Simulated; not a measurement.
Crystals of one structure type (zinc blende) and one family of elements, relaxed and computed with DFT-LDA with PAW potentials.

```
crystal  gap (eV)  electron conductivity mass (mₑ)
-------  --------  -------------------------------
GaAs         0.49                            0.028
InP          0.58                            0.046
BAs          1.10                             0.29
BP           1.14                             0.31
AlAs         1.32                                ?
GaP          1.38                             0.30
```

Fit a straight line to ln m* against ln E_g and predict the withheld value.

Least squares on the 5 shown rows: ln m* = 2.53 × ln E_g + (-1.694), with a scatter of 20 %. For AlAs this gives 0.37. The run itself gave 0.31, within the scatter.

The line is no physical law, as it joins two kinds of band edge. GaAs and InP have direct gaps and light electrons at Γ. The other crystals have indirect gaps and heavier electrons at or near X, whose mass (0.29 to 0.31) hardly changes with the gap.

All cells were relaxed under the symmetry of their starts (and spin orders); stability against distortions was not tested throughout. Spin–orbit coupling is left out wherever it is not named.

Potentials: the later of the program's two PAW sets.
